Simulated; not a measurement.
How far is this AlRu₃ from the hull?

Theory: DFT PBE, scalar-relativistic, plane waves, PAW. Settings: cutoff 420 eV, Γ-centred meshes spaced at most about 0.3 Å⁻¹, and about 0.25 Å⁻¹ or finer for metals (2π included), Gaussian smearing. Spin is collinear in cells that carry moments; the others ran without spin or lost their moments.

The zero of energy is the elements' standard structures at the same level; no fitted shifts are applied.

Temperature and zero-point effects are left out. Another magnetic order may lie lower.

The competitors are the elements and 6 reference phases of this chemical system (from databases or known types: Al13Ru4, Al2Ru, Al3Ru, Al3Ru2, Al6Ru, AlRu), relaxed at the same level; other known phases may be missing.

The candidate was reached from: Li3Pt type (Fm-3m).

```cif
data_structure
_symmetry_space_group_name_H-M 'P 1'
_symmetry_Int_Tables_number 1
_cell_length_a 4.2992
_cell_length_b 4.2992
_cell_length_c 4.2992
_cell_angle_alpha 60.000
_cell_angle_beta 60.000
_cell_angle_gamma 60.000
_cell_volume 56.19
loop_
_atom_site_label
_atom_site_type_symbol
_atom_site_fract_x
_atom_site_fract_y
_atom_site_fract_z
_atom_site_occupancy
Al1 Al 0.00000 0.00000 0.00000 1
Ru1 Ru 0.25000 0.25000 0.25000 1
Ru2 Ru 0.75000 0.75000 0.75000 1
Ru3 Ru 0.50000 0.50000 0.50000 1
```

The lowest competing mixture at this composition:

```csv
phase,space group,source,share of atoms,ΔE_f (eV/atom)
Ru,-,element,0.5000,0.000
AlRu,Pm-3m (No. 221),Materials Project,0.5000,-0.638
```

**Question.** What are the hull's energy here, the candidate's formation energy and its margin?

**Answer.** The hull lies at -0.319 eV/atom, the weighted sum of the last column. The candidate has -0.037 eV/atom, which is 0.28 eV/atom above it. The candidate matches no cell in the subsets of the Crystallography Open Database and the Materials Project at hand. A phase this far over the hull is unlikely to be made. It has the BiF3 (D0_3) type. It carries parallel moments up to 0.4 μB.
